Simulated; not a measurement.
TaAs$_{4}$Si$_{2}$:
```xyz
7
Lattice="3.6592 0.0000 0.0000 -1.8296 3.1690 0.0000 0.0000 0.0000 46.0000" Properties=species:S:1:pos:R:3 pbc="T T F"
As     0.0000     2.1127    18.0920
Si     1.8296     1.0563    19.1537
As     1.8296     1.0563    21.4755
Ta     0.0000     0.0000    23.0000
As     1.8296     1.0563    24.5245
Si     1.8296     1.0563    26.8463
As     0.0000     2.1127    27.9080
```
The run is spin-polarised; directions of the spins, atom by atom: 0 0 0 ↑ 0 0 0.
The layer is periodic in x and y and isolated along z.

Relaxed with r²SCAN+D4.

Problem. All from DFT-r²SCAN+D4 with PAW potentials, unless another level is named. Give the electronic character.

Solution. metallic.

Problem. Predict the work function.

Solution. 4.95 eV.

Space group P-6m2 (MA2Z4 (prismatic core, outer Z over the empty site)-type). The layer was typed in or built on a layer type; whether it exists free-standing was not checked. The r²SCAN+D4 relaxation kept the symmetry of its start; its stability against distortions is not shown here. Magnetic state: ferromagnetic, the only order run, not a proven ground state. The cell computed holds one magnetic atom, so no antiferromagnetic order was within reach. Other orbital occupations within this spin state were not tried. Scalar-relativistic: spin–orbit coupling is off unless named, which matters more the heavier the elements.

Potentials: the later of the program's two PAW sets.
